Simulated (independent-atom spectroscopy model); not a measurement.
# X-ray reflectivity of PbS / SiO₂

Calculated: specular X-ray reflectivity by Parratt recursion with Névot-Croce roughness and Henke factors; no beam divergence or background; θ is the grazing angle of incidence, not 2θ. Photon energy 8047.8 eV; layers from the top.

| layer | density (g/cm³) | thickness (nm) | roughness of its top (nm) |
| --- | --- | --- | --- |
| PbS | 7.17 | 19.3 | 0.75 |
| SiO₂ | 2.2 | substrate | 0.2 |

(θ (°), log₁₀ R): (0.100, -0.03), (0.150, -0.04), (0.200, -0.06), (0.250, -0.10), (0.300, -0.16), (0.350, -0.36), (0.400, -1.22), (0.450, -1.29), (0.500, -1.36), (0.550, -2.15), (0.600, -2.37), (0.650, -1.98), (0.700, -2.20), (0.750, -3.14), (0.800, -3.05), (0.850, -2.59), (0.900, -2.74), (0.950, -3.52), (1.000, -3.95), (1.050, -3.16), (1.100, -3.16), (1.150, -3.67), (1.200, -5.58), (1.250, -3.77), (1.300, -3.56), (1.350, -3.83), (1.400, -4.77), (1.450, -4.44), (1.500, -3.99), (1.550, -4.05), (1.600, -4.53), (1.650, -4.95), (1.700, -4.45), (1.750, -4.34), (1.800, -4.57), (1.850, -4.99), (1.900, -4.87), (1.950, -4.67), (2.000, -4.72), (2.050, -4.98), (2.100, -5.12), (2.150, -4.99), (2.200, -4.95), (2.250, -5.07), (2.300, -5.24), (2.350, -5.24), (2.400, -5.19), (2.450, -5.23), (2.500, -5.35), (2.550, -5.42)

The reflectivity stays below one half from 0.35° on. Away from its ends the grid shows 9 minima deeper than 0.02 in log₁₀ R, and log₁₀ R is -5.4 at 2.55°.
